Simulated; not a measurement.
Relaxed LiTaO3 (LiNbO3 type, space group R3c):

```xyz
10
Lattice="2.5955 1.4985 4.6381 -2.5955 1.4985 4.6381 0.0000 -2.9970 4.6381" Properties=species:S:1:pos:R:3 pbc="T T T"
Li     0.0000     0.0000     9.8222
Li     0.0000     0.0000     2.8650
Ta     0.0000     0.0000    13.7462
Ta     0.0000     0.0000     6.7891
O     -0.6315     1.4570     8.1440
O      1.5775    -0.1817     8.1440
O     -0.9461    -1.2754     8.1440
O      1.0179     1.3169     5.8249
O      0.6315    -1.5400     5.8249
O     -1.6494     0.2231     5.8249
```

A phonon eigenvector at Γ is frozen into this cell: atom i moves by Q times the vector below, so Q is the largest atomic displacement, in Å. The cell is held.

| atom | x | y | z |
|---|---|---|---|
| Li1 | 0.000 | 0.000 | 1.000 |
| Li2 | 0.000 | 0.000 | 1.000 |
| Ta3 | 0.000 | 0.000 | 0.212 |
| Ta4 | 0.000 | 0.000 | 0.212 |
| O5 | 0.048 | 0.258 | -0.944 |
| O6 | 0.199 | -0.170 | -0.944 |
| O7 | -0.247 | -0.088 | -0.944 |
| O8 | -0.199 | -0.170 | -0.944 |
| O9 | -0.048 | 0.258 | -0.944 |
| O10 | 0.247 | -0.088 | -0.944 |

Level of theory: PBE (plane waves to 420 eV, PAW, scalar-relativistic). k mesh 8×8×8 (Γ-centred), Fermi-Dirac smearing 0.05 eV. E stands for the smeared free energy. Stress and pressure are positive under compression. LiTaO3 is run without spin polarisation. LiTaO3 was relaxed with its symmetry unable to fall. Spin-orbit coupling is left out, though Ta is heavy. The PAW data are the program's earlier set. The zero of ΔE is the undisplaced structure.

```
Q (Å)   ΔE (eV/cell)  P (GPa)
------  ------------  -------
-0.280           ___     4.23
-0.233         0.797     2.98
-0.187           ___     1.96
-0.140           ___     1.15
-0.093         0.097     0.56
-0.047         0.022     0.19
0.000          0.000     0.00
0.047          0.017    -0.01
0.093          0.056     0.12
0.140          0.105     0.36
0.187          0.153     0.65
0.233          0.196     0.99
0.280          0.235      ___
```

Problem. Complete the blanks.

Solution. 
- -0.280, ΔE (eV/cell): 1.233
- -0.187, ΔE (eV/cell): 0.471
- -0.140, ΔE (eV/cell): 0.242
- 0.280, P (GPa): 1.36

(For displaced atoms, the force is minus the slope of the energy, and its curvature is a force constant, which sets phonon frequencies.)
